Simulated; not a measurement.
The relaxed structure here is a generated cell of AlNi3: the first start was made by placing the elements on the sites of a structure type, and the end was not matched to a known phase here, so it may be hypothetical. Known forms of AlNi3 include space group No. 221.

A relaxed cell of AlNi₃ (I4/mmm (No. 139)), relaxed on a k-mesh at least as fine as the one used below. Level of theory: PBEsol (plane waves to 420 eV, PAW, scalar-relativistic). Γ-centred k-mesh 5×10×13 on the run's cell (coarser than for final values), Fermi–Dirac smearing 0.05 eV.

```
CELL_PARAMETERS angstrom
     -3.60042     3.60042     6.75778
      1.80021    -1.80021     3.37889
      1.80021     1.80021    -3.37889
ATOMIC_POSITIONS crystal
  Ni 0.25000 0.50000 0.00000
  Ni 0.75000 0.50000 0.00000
  Ni 0.37500 0.25000 0.50000
  Ni 0.87500 0.25000 0.50000
  Ni 0.12500 0.75000 0.50000
  Ni 0.62500 0.75000 0.50000
  Al 0.00000 0.00000 0.00000
  Al 0.50000 0.00000 0.00000
```

The atoms are displaced by (Å):

```json
[
 {"atom": "Ni1", "ux": "0.053", "uy": "-0.140", "uz": "0.108"},
 {"atom": "Ni2", "ux": "0.011", "uy": "0.064", "uz": "-0.040"},
 {"atom": "Ni3", "ux": "-0.109", "uy": "0.096", "uz": "0.058"},
 {"atom": "Ni4", "ux": "-0.015", "uy": "-0.047", "uz": "0.089"},
 {"atom": "Ni5", "ux": "0.017", "uy": "-0.036", "uz": "-0.066"},
 {"atom": "Ni6", "ux": "-0.025", "uy": "-0.101", "uz": "-0.051"},
 {"atom": "Al7", "ux": "-0.045", "uy": "0.089", "uz": "0.000"},
 {"atom": "Al8", "ux": "0.082", "uy": "0.014", "uz": "0.048"}
]
```

Problem. What forces (eV/Å) and pressure result?

Solution. 
| atom | Fx | Fy | Fz |
|---|---|---|---|
| Ni1 | -0.89 | 1.62 | -1.24 |
| Ni2 | -0.09 | -0.71 | 0.77 |
| Ni3 | 1.43 | -1.23 | 0.10 |
| Ni4 | -0.04 | 0.54 | -1.19 |
| Ni5 | -0.32 | -0.08 | 1.27 |
| Ni6 | 0.17 | 1.12 | 0.50 |
| Al7 | 0.83 | -1.05 | 0.18 |
| Al8 | -1.10 | -0.20 | -0.37 |

Pressure +4.0 GPa.

Problem. Estimate the energy cost of the displacement in the harmonic approximation and compare with the calculation.

Solution. For a harmonic well ΔE = −½ Σ F·u = 0.677 eV a cell, or 85 meV/atom. The calculated energy relative to the undisplaced cell is +0.08 eV/atom, so the harmonic estimate holds well.

No spin polarisation in the result: the starting moments vanished. A magnetic state may lie lower.

The run that gave the undisplaced cell could not lose the symmetry of its start; a randomly shaken copy of 8 atoms returns to this structure.
